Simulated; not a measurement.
OsN$_{3}$:
```xyz
4
Lattice="3.8155 0.0000 0.0000 0.0000 3.8155 0.0000 0.0000 0.0000 3.8155" Properties=species:S:1:pos:R:3 pbc="T T T"
Os     0.0000     0.0000     0.0000
N      0.0000     1.9077     0.0000
N      1.9077     0.0000     0.0000
N      0.0000     0.0000     1.9077
```
The run is spin-polarised; directions of the spins, atom by atom: ↑ ↓ ↓ ↓.

Relaxed with r²SCAN.

### Question
Map the electron localisation function on the plane through (0.000, 0.000, 0.000) spanned by u = [1, 0, 0] and v = [0, 1, 0] in lattice vectors, from r²SCAN (plane waves, PAW).

### Answer
x is the fraction of u, y of v (the angle between them is 90°; rows are the nearest grid lines); atoms in the plane: Os at (0.00, 0.00), N at (0.00, 0.50), N at (0.50, 0.00).
```
y \ x   0.000  0.105  0.158  0.263  0.368  0.474  0.526  0.632  0.737  0.842  0.895   1.00
------  -----  -----  -----  -----  -----  -----  -----  -----  -----  -----  -----  -----
1.00    0.326  0.583  0.494  0.354  0.821  0.080  0.080  0.821  0.354  0.494  0.583  0.326
0.947   0.450  0.619  0.507  0.350  0.832  0.254  0.254  0.832  0.350  0.507  0.619  0.450
0.842   0.494  0.487  0.369  0.298  0.784  0.786  0.786  0.784  0.298  0.369  0.487  0.494
0.789   0.287  0.284  0.244  0.234  0.617  0.750  0.750  0.617  0.234  0.244  0.284  0.287
0.684   0.765  0.701  0.589  0.193  0.104  0.255  0.255  0.104  0.193  0.589  0.701  0.765
0.632   0.821  0.836  0.784  0.324  0.046  0.061  0.061  0.046  0.324  0.784  0.836  0.821
0.526   0.080  0.647  0.786  0.561  0.061  0.009  0.009  0.061  0.561  0.786  0.647  0.080
0.474   0.080  0.647  0.786  0.561  0.061  0.009  0.009  0.061  0.561  0.786  0.647  0.080
0.368   0.821  0.836  0.784  0.324  0.046  0.061  0.061  0.046  0.324  0.784  0.836  0.821
0.316   0.765  0.701  0.589  0.193  0.104  0.255  0.255  0.104  0.193  0.589  0.701  0.765
0.211   0.287  0.284  0.244  0.234  0.617  0.750  0.750  0.617  0.234  0.244  0.284  0.287
0.158   0.494  0.487  0.369  0.298  0.784  0.786  0.786  0.784  0.298  0.369  0.487  0.494
0.0526  0.450  0.619  0.507  0.350  0.832  0.254  0.254  0.832  0.350  0.507  0.619  0.450
0.000   0.326  0.583  0.494  0.354  0.821  0.080  0.080  0.821  0.354  0.494  0.583  0.326
```

The density is the valence pseudo-density with augmentation charge, so density and ELF within about 1 Å of a nucleus are not all-electron values.

Space group Pm-3m (ReO3 type). The start of the workflow was typed in or built on a structure type; neither database checked (COD, Materials Project) lists it. Its standing as an ambient phase is unchecked. The cell was relaxed with r²SCAN under the symmetry of its start, as lowered by the spin order; whether a distortion lowers the energy is not shown. The final state is ferrimagnetic, the only order run, not a proven ground state. The moments sit mainly on the three N atoms, with a smaller opposite one on Os; no antiferromagnetic order was tried. Its formation energy is positive at this level, so the cell may be metastable or incomplete. Other orbital occupations within this spin state were not tried. No Hubbard U is applied. Scalar-relativistic: spin–orbit coupling is off unless named, which matters more the heavier the elements.

Potentials: the earlier of the program's two PAW sets. The files were generated under PBE; for other functionals the program regenerates the frozen cores, and for LDA and PBEsol the local potential too.
